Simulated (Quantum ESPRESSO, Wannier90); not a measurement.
**BaSi₂ (P-3m1): Wannier90 run**

Cell from Materials Project (mp-7655), symmetrised, no further relaxation. Not found in the COD (Crystallography Open Database) copy used, which has the formula in other groups; not checked further. Method: PBE plane waves in Quantum ESPRESSO 7.5 (PseudoDojo norm-conserving files, 46 Ry, no spin polarisation, no spin-orbit coupling), Bloch states on a 12×12×6 mesh through Γ, Wannier90 4.0.1. Density: 12×12×6 mesh, cold smearing 0.01 Ry. Spin-orbit coupling is left out although heavy elements are present.

On the energy scale of pw.x, whose zero is arbitrary, the Fermi level lies at 8.72 eV.

Input w.win:

```
num_bands = 3
num_wann = 3
exclude_bands = 1,5-27
num_iter = 1000
conv_tol = 1.0e-6
conv_window = 4
write_hr = true
write_u_matrices = true
auto_projections = true
begin unit_cell_cart
ang
    4.0620299260    0.0000000000    0.0000000000
   -2.0310149630    3.5178211068    0.0000000000
    0.0000000000    0.0000000000    5.4091100000
end unit_cell_cart
begin atoms_frac
Ba   0.0000000000  0.0000000000  0.0000000000
Si  -0.3333333333  0.3333333333 -0.4357600000
Si   0.3333333333 -0.3333333333  0.4357600000
end atoms_frac
mp_grid = 12 12 6
begin kpoints
0.0000000000 0.0000000000 0.0000000000
0.0000000000 0.0000000000 0.1666666667
0.0000000000 0.0000000000 0.3333333333
... (861 more lines: the 12x12x6 mesh through Gamma)
end kpoints
```

Input of pw2wannier90.x that gives the overlap and projection files (equivalent; here they were cut from one run over all bands):

```
&inputpp
  outdir = './out'
  prefix = 'pwscf'
  seedname = 'w'
  write_amn = .true.
  write_mmn = .true.
  atom_proj = .true.
  atom_proj_exclude = 1 5 6 7 8 9 10 11 12 13
/
```

Output w.wout (banner and timings cut):

```
                                    ------
                                    SYSTEM
                                    ------

                              Lattice Vectors (Ang)
                    a_1     4.062030   0.000000   0.000000
                    a_2    -2.031015   3.517821   0.000000
                    a_3     0.000000   0.000000   5.409110

                   Unit Cell Volume:      77.29345  (Ang^3)

                        Reciprocal-Space Vectors (Ang^-1)
                    b_1     1.546809   0.893051  -0.000000
                    b_2     0.000000   1.786101   0.000000
                    b_3     0.000000  -0.000000   1.161593

 *----------------------------------------------------------------------------*
 |   Site       Fractional Coordinate          Cartesian Coordinate (Ang)     |
 +----------------------------------------------------------------------------+
 | ba   1   0.00000   0.00000   0.00000   |    0.00000   0.00000   0.00000    |
 | si   1  -0.33333   0.33333  -0.43576   |   -2.03101   1.17261  -2.35707    |
 | si   2   0.33333  -0.33333   0.43576   |    2.03101  -1.17261   2.35707    |
 *----------------------------------------------------------------------------*
                                ------------
                                K-POINT GRID
                                ------------

             Grid size = 12 x 12 x  6      Total points =  864

 *---------------------------------- MAIN ------------------------------------*
 |  Number of Wannier Functions               :                 3             |
 |  Number of Objective Wannier Functions     :                 3             |
 |  Number of input Bloch states              :                 3             |
 |  Output verbosity (1=low, 5=high)          :                 1             |
 |  Timing Level (1=low, 5=high)              :                 1             |
 |  Optimisation (0=memory, 3=speed)          :                 3             |
 |  Length Unit                               :               Ang             |
 |  Post-processing setup (write *.nnkp)      :                 F             |
 |  Using Gamma-only branch of algorithms     :                 F             |
 *----------------------------------------------------------------------------*
 *------------------------------- WANNIERISE ---------------------------------*
 |  Total number of iterations                :              1000             |
 |  Number of CG steps before reset           :                 5             |
 |  Trial step length for line search         :             2.000             |
 |  Convergence tolerence                     :         0.100E-05             |
 |  Convergence window                        :                 4             |
 |  Iterations between writing output         :                 1             |
 |  Iterations between backing up to disk     :               100             |
 |  Write r^2_nm to file                      :                 F             |
 |  Write xyz WF centres to file              :                 F             |
 |  Write on-site energies <0n|H|0n> to file  :                 F             |
 |  Use guiding centre to control phases      :                 F             |
 |  Use phases for initial projections        :                 F             |
 *----------------------------------------------------------------------------*
 *-------------------------------- PLOTTING ----------------------------------*
 |  Plotting Hamiltonian in WF basis          :                 T             |
 *----------------------------------------------------------------------------*

       ... (k-mesh section left out)

 Starting a new Wannier90 calculation ...

 Reading overlaps from w.mmn

 Reading projections from w.amn

 *------------------------------- WANNIERISE ---------------------------------*
 +--------------------------------------------------------------------+<-- CONV
 | Iter  Delta Spread     RMS Gradient      Spread (Ang^2)            |<-- CONV
 +--------------------------------------------------------------------+<-- CONV

 ------------------------------------------------------------------------------
 Initial State
  WF centre and spread    1  ( -0.000000,  0.000000, -0.000000 )     1.58521418
  WF centre and spread    2  (  0.000000, -0.000000, -0.000000 )     1.36989843
  WF centre and spread    3  ( -0.000000, -0.000000,  0.000000 )     1.36989843
  Sum of centres and spreads ( -0.000000, -0.000000, -0.000000 )     4.32501104

      0     0.433E+01     0.0000000000        4.3250110432  <-- CONV
        O_D=      0.0000000 O_OD=      0.0105829 O_TOT=      4.3250110 <-- SPRD
 ------------------------------------------------------------------------------
      1    -0.661E-05     0.0015680434        4.3250044350  <-- CONV
        O_D=      0.0000000 O_OD=      0.0105763 O_TOT=      4.3250044 <-- SPRD
      2    -0.135E-05     0.0007906712        4.3250030832  <-- CONV
        O_D=      0.0000000 O_OD=      0.0105750 O_TOT=      4.3250031 <-- SPRD
      3    -0.342E-06     0.0004458228        4.3250027411  <-- CONV
        O_D=      0.0000000 O_OD=      0.0105746 O_TOT=      4.3250027 <-- SPRD
      4    -0.897E-07     0.0002351449        4.3250026513  <-- CONV
        O_D=      0.0000000 O_OD=      0.0105745 O_TOT=      4.3250027 <-- SPRD
      5    -0.300E-07     0.0001308904        4.3250026213  <-- CONV
        O_D=      0.0000000 O_OD=      0.0105745 O_TOT=      4.3250026 <-- SPRD
      6    -0.211E-07     0.0000918316        4.3250026002  <-- CONV
        O_D=      0.0000000 O_OD=      0.0105745 O_TOT=      4.3250026 <-- SPRD
             <<<     Delta < 1.000E-06  over  4 iterations     >>>
             <<< Wannierisation convergence criteria satisfied >>>
 Final State
  WF centre and spread    1  ( -0.000000,  0.000000, -0.000000 )     1.58515560
  WF centre and spread    2  (  0.000000, -0.000000, -0.000000 )     1.36992111
  WF centre and spread    3  ( -0.000000, -0.000000,  0.000000 )     1.36992589
  Sum of centres and spreads ( -0.000000, -0.000000, -0.000000 )     4.32500260

         Spreads (Ang^2)       Omega I      =     4.314428106
        ================       Omega D      =     0.000000000
                               Omega OD     =     0.010574494
    Final Spread (Ang^2)       Omega Total  =     4.325002600
```
